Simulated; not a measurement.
Data:

ZrB₂:
```yaml
crystal:
  lattice:
    - [3.05063, 0.00000, 0.00000]
    - [-1.52531, 2.64192, 0.00000]
    - [0.00000, 0.00000, 8.50406]
  atoms:
    - { symbol: Zr, position: [0.66667, 0.33333, 0.75000] }
    - { symbol: Zr, position: [0.33333, 0.66667, 0.25000] }
    - { symbol: B, position: [0.66667, 0.33333, 0.47233] }
    - { symbol: B, position: [0.33333, 0.66667, 0.52767] }
    - { symbol: B, position: [0.33333, 0.66667, 0.97233] }
    - { symbol: B, position: [0.66667, 0.33333, 0.02767] }
```

This is the PBEsol-relaxed structure. Cartesian axes are those of the cell as given.

Task: All from PBEsol in a plane-wave PAW code, unless another level is named. Estimate the Debye temperature from the elastic constants.

Result: 491 K.

Task: What about the elastic constants (relaxed ions, GPa)?

Result: C11 = 234, C12 = 188, C13 = 70.1, C33 = 490, C44 = 76.0.

Space group P6_3/mmc. The start of the workflow was typed in or built on a structure type; neither database checked (COD, Materials Project) lists it. It is not the phase usual at ambient conditions (space group No. 191). The cell was relaxed with PBEsol under the symmetry of its start; its stability against distortions is not shown here. No spin polarisation was allowed. As this level gives no gap, shear constants depend on the k-mesh and smearing (Fermi–Dirac, 0.1 eV here). On the denser mesh and wider smearing of the elastic run this cell carries a stress of 0.4 GPa.

Potentials: the earlier of the program's two PAW sets. The files were generated under PBE; for other functionals the program regenerates the frozen cores, and for LDA and PBEsol the local potential too.
